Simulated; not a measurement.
A starting guess for Al₂Cu:

```
CELL_PARAMETERS angstrom
      0.00000     3.72990     3.72990
      3.72990     0.00000     3.72990
      3.72990     3.72990     0.00000
ATOMIC_POSITIONS crystal
  Al 0.62500 0.62500 0.62500
  Al 0.12500 0.62500 0.62500
  Al 0.62500 0.12500 0.62500
  Al 0.62500 0.62500 0.12500
  Cu 0.25000 0.25000 0.25000
  Cu 0.00000 0.00000 0.00000
```

### Question
What pressure does the unnamed program at the PBE level (PAW) find here?

### Answer
-3.8 GPa.

### Question
Cell and atoms are relaxed under the start's symmetry. What changes?

### Answer
The volume shrinks by 5.8 % and the energy changes by -13 meV/atom; space group Fd-3m. Structure at the end of this first relaxation, on a coarse k-mesh:
```
CELL_PARAMETERS angstrom
      0.00000     3.65664     3.65664
      3.65664     0.00000     3.65664
      3.65664     3.65664     0.00000
ATOMIC_POSITIONS crystal
  Al 0.62500 0.62500 0.62500
  Al 0.12500 0.62500 0.62500
  Al 0.62500 0.12500 0.62500
  Al 0.62500 0.62500 0.12500
  Cu 0.25000 0.25000 0.25000
  Cu 0.00000 0.00000 0.00000
```

A made-up cell: these elements were put on the sites of a structure type; neither database checked (COD, Materials Project) lists it. It is not the phase usual at ambient conditions (space group No. 140). The cell was relaxed with PBE under the symmetry of its start; its stability against distortions is not shown here. The run is not spin-polarised.

Potentials: the later of the program's two PAW sets.
